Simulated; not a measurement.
NbCo2:
```
NbCo2
1.0
    4.71109     0.00000     0.00000
   -2.35555     4.07993     0.00000
    0.00000     0.00000     7.65181
Nb Co
4 8
Direct
  0.33333   0.66667   0.43495
  0.66667   0.33333   0.56505
  0.66667   0.33333   0.93495
  0.33333   0.66667   0.06505
  0.00000   0.00000   0.50000
  0.00000   0.00000   0.00000
  0.83171   0.16829   0.25000
  0.16829   0.83171   0.75000
  0.66342   0.83171   0.75000
  0.33658   0.16829   0.25000
  0.83171   0.66342   0.25000
  0.16829   0.33658   0.75000
```
The run is spin-polarised; directions of the spins, atom by atom: 0 0 0 0 ↑ ↑ ↑ ↑ ↑ ↑ ↑ ↑.

Relaxed with PBEsol. Special points in fractions of this cell's reciprocal vectors: Γ (0.000, 0.000, 0.000); M (0.500, 0.000, 0.000); K (0.333, 0.333, 0.000); A (0.000, 0.000, 0.500); L (0.500, 0.000, 0.500); H (0.333, 0.333, 0.500).

Problem. List the band energies nearest the Fermi level at these points for the unnamed program at the PBEsol level (PAW).

Solution. In eV from the Fermi level; about four levels below and three above (degenerate sets whole), none deeper than 8.9 eV; points with the same levels are listed once.

| k | below | above |
|---|---|---|
| Γ ↑ | -0.68 -0.68 -0.43 -0.43 -0.12 | 0.01 0.01 0.42 0.42 |
| M ↑ | -0.53 -0.37 -0.27 -0.22 | 0.00 0.16 0.17 |
| K ↑ | -0.48 -0.48 -0.44 -0.44 | 0.01 0.01 0.10 0.10 |
| A ↑ | -0.19 -0.19 -0.19 -0.19 | 0.17 0.17 0.17 0.17 |
| L ↑ | -0.29 -0.29 -0.11 -0.11 | 0.14 0.14 0.64 0.64 |
| H ↑ | -0.35 -0.35 -0.11 -0.11 | 0.12 0.12 0.27 0.27 |
| Γ ↓ | -0.30 -0.30 -0.28 -0.28 -0.01 | 0.39 0.39 0.75 0.75 |
| M ↓ | -0.37 -0.33 -0.21 -0.17 | 0.24 0.31 0.38 |
| K ↓ | -0.06 -0.06 -0.02 -0.02 | 0.27 0.27 0.36 0.36 |
| A ↓ | -0.04 -0.04 -0.04 -0.04 | 0.26 0.26 0.54 0.54 0.54 0.54 |
| L ↓ | -0.42 -0.42 -0.05 -0.05 | 0.01 0.01 0.18 0.18 |
| H ↓ | -0.68 -0.68 -0.48 -0.48 | 0.02 0.02 0.23 0.23 |

Space group P6_3/mmc. The workflow started from a Materials Project entry (that database holds measured and hypothetical structures alike); the Crystallography Open Database copy checked does not list it. COD files the formula under space group No. 227. Its standing as an ambient phase is unchecked. Symmetry was held in the PBEsol relaxation; whether a distortion lowers the energy is not shown. The levels are for Gaussian smearing of 0.1 eV on a 10×10×6 mesh, where the cell's moment is 2.9 μB; with 0.05 eV on 8×8×5 it was 3.6 μB, so the spin splitting, and which side of zero the closest levels fall on, depend on these settings. The final state is ferromagnetic, chosen from 2 collinear starts compared on coarse meshes (ties went to the first, and starts can fall back to one state), not a proven ground state. Scalar-relativistic: spin–orbit coupling is off unless named, which matters more the heavier the elements.

Potentials: the later of the program's two PAW sets.
